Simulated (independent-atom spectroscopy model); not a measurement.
**X-ray reflectivity of Si₃N₄ / Ag / Al₂O₃**

Model calculation of the specular X-ray reflectivity by Parratt recursion with Névot-Croce roughness and Henke factors; no beam divergence or background; θ is the grazing angle of incidence, not 2θ. Photon energy 6930.3 eV; layers from the top.

```
layer  density (g/cm³)  thickness (nm)  roughness of its top (nm)
Si₃N₄             2.79            11.3                       0.93
   Ag             8.95            43.8                       0.19
Al₂O₃             3.95       substrate                       0.88
```

```tsv
θ (°)	log₁₀ R
0.07	0.00
0.09	-0.01
0.11	-0.01
0.13	-0.01
0.15	-0.01
0.17	-0.01
0.19	-0.02
0.21	-0.02
0.23	-0.02
0.25	-0.03
0.27	-0.04
0.29	-0.05
0.31	-0.06
0.33	-0.08
0.35	-0.12
0.37	-0.17
0.39	-0.24
0.41	-0.31
0.43	-0.36
0.45	-0.42
0.47	-0.51
0.49	-0.65
0.51	-0.79
0.53	-0.94
0.55	-1.00
0.57	-1.17
0.59	-1.36
0.61	-1.38
0.63	-1.50
0.65	-1.83
0.67	-2.01
0.69	-1.96
0.71	-2.07
0.73	-2.40
0.75	-2.77
0.77	-2.58
0.79	-2.33
0.81	-2.28
0.83	-2.45
0.85	-2.61
0.87	-2.42
0.89	-2.25
0.91	-2.28
0.93	-2.48
0.95	-2.62
0.97	-2.49
0.99	-2.42
1.01	-2.53
1.03	-2.80
1.05	-2.98
1.07	-2.88
1.09	-2.82
1.11	-2.93
1.13	-3.22
1.15	-3.53
1.17	-3.44
1.19	-3.22
1.21	-3.15
1.23	-3.23
1.25	-3.43
```

The reflectivity stays below one half from 0.41° on. Away from its ends the grid shows 6 minima deeper than 0.02 in log₁₀ R, and log₁₀ R is -3.4 at 1.25°.
